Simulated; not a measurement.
Input:

Input:
```yaml
crystal:
  lattice:
    - [-2.9028169433, 2.9028169433, 1.5530503577]
    - [2.9028169433, -2.9028169433, 1.5530503577]
    - [2.9028169433, 2.9028169433, -1.5530503577]
  atoms:
    - { symbol: Sn, position: [0.75, 0.25, 0.5] }
    - { symbol: Sn, position: [0.0, 0.0, 0.0] }
kpoints:
  mp_grid: { grid: [15, 15, 15] }
  band_path:
    path:
      - [[0.0, 0.0, 0.0], [0.0, 0.0, 0.5], [-0.5, 0.5, 0.5], [0.0, 0.0, 0.0], [0.3215602396, 0.3215602396, -0.3215602396]]  # Γ-X-M-Γ-Z
      - [[-0.3215602396, 0.6784397604, 0.3215602396], [-0.5, 0.5, 0.5]]  # Z_0-M
      - [[0.0, 0.0, 0.5], [0.25, 0.25, 0.25], [0.0, 0.5, 0.0], [0.0, 0.0, 0.0]]  # X-P-N-Γ
    npoints: 14
basis: { xc_grid: 2 }
hamiltonian:
  xc: lda
  pseudopotentials: { kind: paw }
scf:
  n_extra_bands: 8
  convergence: { dr2_threshold: 0.0000000001 }
  occupations: { method: gaussian, width: 0.1 }
checkpoint: { write: metal.run }
output:
  forces: true
  stress: true
  eigenvalues: true
  cutoff_correction: 700 eV
  dos:
    e_range: [-15.0, 12.0]
    de: 0.05
    nscf_kmesh: { grid: [23, 23, 23] }
    projected: { site_lists: { cell: [Sn] } }
```

Output (shortened):

```
Pseudopotential: Sn, paw, valence charge 14
Functional definition: SPW92
Crystal: 2 atoms, lattice volume = 52.346 Å³
Basis set: ecut = 420 eV, 1037 PW (Γ), exchange–correlation on 60×60×60 points (8 copies of the dense FFT grid, shifted against one another)
Bands: 22, of which v1, the nominal top of the filled ones, is band 14 counted from 1 (13 counted from 0)
Symmetry: 16 space group operations
Space group: I41/amd (ITA 141), of the structure as read, at distance tolerance 3.7e-5 Å
k-points: 288 of 3375
SCF iter   1: F=—  HF=-11759.078451 eV  |F-HF|=—  |Δ(HF+E_count)|=         —  Δρ=6.66e-3  dr2=1.02e-2  ethr=1.77e-3  ⟨swp⟩=6.3  Hψ=32870  notcnv=0  defer=134
preconditioner: auto → Kerker (q_TF=auto, 2.458 Å⁻¹)
SCF iter   2: F=—  HF=-11759.072563 eV  |F-HF|=—  |Δ(HF+E_count)|=   5.89e-3  Δρ=3.64e-3  dr2=3.18e-3  ethr=3.65e-5  ⟨swp⟩=1.4  Hψ=8911  notcnv=0  defer=162
SCF iter   3: F=—  HF=-11759.071468 eV  |F-HF|=—  |Δ(HF+E_count)|=   1.10e-3  Δρ=5.42e-4  dr2=1.99e-4  ethr=1.13e-5  ⟨swp⟩=2.0  Hψ=8445  notcnv=0  defer=162
SCF iter   4: F=—  HF=-11759.071423 eV  |F-HF|=—  |Δ(HF+E_count)|=   4.44e-5  Δρ=5.44e-4  dr2=7.57e-5  ethr=7.10e-7  ⟨swp⟩=2.0  Hψ=9606  notcnv=0  defer=162
SCF iter   5: F=—  HF=-11759.071370 eV  |F-HF|=—  |Δ(HF+E_count)|=   5.35e-5  Δρ=1.33e-4  dr2=5.21e-6  ethr=2.70e-7  ⟨swp⟩=2.0  Hψ=8445  notcnv=0  defer=162
SCF iter   6: F=—  HF=-11759.071366 eV  |F-HF|=—  |Δ(HF+E_count)|=   3.67e-6  Δρ=3.02e-5  dr2=7.85e-7  ethr=1.86e-8  ⟨swp⟩=2.0  Hψ=8473  notcnv=0  defer=162
SCF iter   7: F=—  HF=-11759.071366 eV  |F-HF|=—  |Δ(HF+E_count)|=   2.56e-7  Δρ=1.30e-5  dr2=1.20e-7  ethr=2.80e-9  ⟨swp⟩=1.0  Hψ=5565  notcnv=0  defer=162
SCF iter   8: F=—  HF=-11759.071366 eV  |F-HF|=—  |Δ(HF+E_count)|=   5.65e-8  Δρ=1.62e-6  dr2=1.14e-9  ethr=4.28e-10  ⟨swp⟩=2.0  Hψ=9597  notcnv=0  defer=162
SCF iter   9: F=-11759.071366 eV  HF=-11759.071366 eV  |F-HF|=1.64e-11  |Δ(HF+E_count)|=  5.82e-10  Δρ=1.61e-7  dr2=1.42e-11  ethr=1.00e-12  ⟨swp⟩=8.0  Hψ=37315  notcnv=0
SCF 1 converged in 9 iterations: F = -11759.071366 eV  dr2 = 1.42e-11
NSCF: frozen V_eff on 115 k-points
NSCF: frozen V_eff on 936 k-points
SCF converged after 9 iterations
Free energy (F): -11759.071366 eV
Harris-Foulkes:  -11759.071366 eV  (|F-HF|=1.64e-11)
Internal energy: -11759.067816 eV  (E = F + TS)
E sigma→0 (E₀):  -11759.069591 eV
Entropy (-TS):   -0.003551 eV (-1.775 meV/atom)
Estimated correction to a cutoff of 700 eV: -0.002200 eV
Fermi energy:    10.952539 eV
--- Per-component energies (eV) ---
  E_band       = -157.455990
  E_kinetic    = 376.991540
  E_local      = -1661.099195  (includes V_loc(G=0)·N_el)
  E_nonlocal   = -56.019003
  E_hartree    = 1045.319957
  E_xc         = -759.005509
  E_vxc        = -198.421042  (∫ρ·V_xc dr)
  E_paw        = -7989.269544  (= ΣΔE_a)
  E_vpaw       = -709.548000  (= ΣTr[D̂ρ^β])
  E_aug_tail   = -0.000001  (compensation charges beyond the density's cutoff)
  E_ewald      = -2716.835857
  E_core_change = 0.849796  (= ΣΔE_core)
  E_smearing   = -0.003551  (= −TS)
  E_closure    = 0.000000  (closes the sum)
  Σ components = -11759.071366   (vs F -11759.071366, Δ=0.00e0)
  [band-id]    e_kinetic+e_local+e_nonlocal+2·e_hartree+e_vxc+e_vpaw+e_augmentation_tail = -157.455787   (vs E_band -157.455990, Δ=2.04e-4)
--- Forces (eV/Å), atoms counted from 1 ---
  atom   1  Sn     0.00000000     0.00000000     0.00000000
  atom   2  Sn     0.00000000     0.00000000     0.00000000
  max |Σ_I F_I| component: 4.86e-17 eV/Å
--- Stress (GPa, compression-positive) ---
        0.004307       0.000000       0.000000
        0.000000       0.004307       0.000000
        0.000000       0.000000      -0.002083
  P = ⅓ Tr σ = 0.0022 GPa (0.022 kbar)
--- Band table (eV; the first three rows and the last of 288) ---
  k-point 0: bands = ["-10.6442", "-10.5729", "-10.5151", "-10.5071", "-10.3185", "-10.3185", "-10.3082", "-10.3082", "-10.2207", "-10.1037", "-0.4950", "7.0931", "8.8121", "8.8121", "13.9176", "17.1287", "17.1287", "18.2421", "18.3360", "20.8810", "21.6094", "22.7374"]
  k-point 1: bands = ["-10.6401", "-10.5735", "-10.5172", "-10.5036", "-10.3204", "-10.3167", "-10.3073", "-10.3069", "-10.2231", "-10.1079", "-0.4544", "6.7160", "8.8612", "9.1120", "14.1055", "16.7463", "16.8868", "18.2744", "18.2859", "21.1719", "21.7005", "22.3641"]
  k-point 2: bands = ["-10.6278", "-10.5748", "-10.5233", "-10.4935", "-10.3263", "-10.3116", "-10.3050", "-10.3028", "-10.2302", "-10.1202", "-0.3324", "5.9620", "9.0079", "9.6465", "14.6567", "15.9645", "16.2964", "18.1145", "18.2178", "21.6967", "21.9088", "22.0261"]
  k-point 287: bands = ["-10.5824", "-10.5818", "-10.3708", "-10.3608", "-10.3428", "-10.3396", "-10.3150", "-10.3088", "-10.3033", "-10.3013", "3.0177", "3.1627", "5.9737", "6.1213", "16.4473", "16.4497", "20.0501", "20.2445", "23.2248", "23.5546", "24.4311", "24.4696"]
```

Cost: very roughly 80 core-seconds on shared cores.

Space group I4_1/amd (β-Sn type). The LDA relaxation kept the symmetry of its start. Scalar-relativistic: spin–orbit coupling is off unless named, which matters more the heavier the elements.

Potentials: the later of the program's two PAW sets.

The program is a plane-wave DFT code.
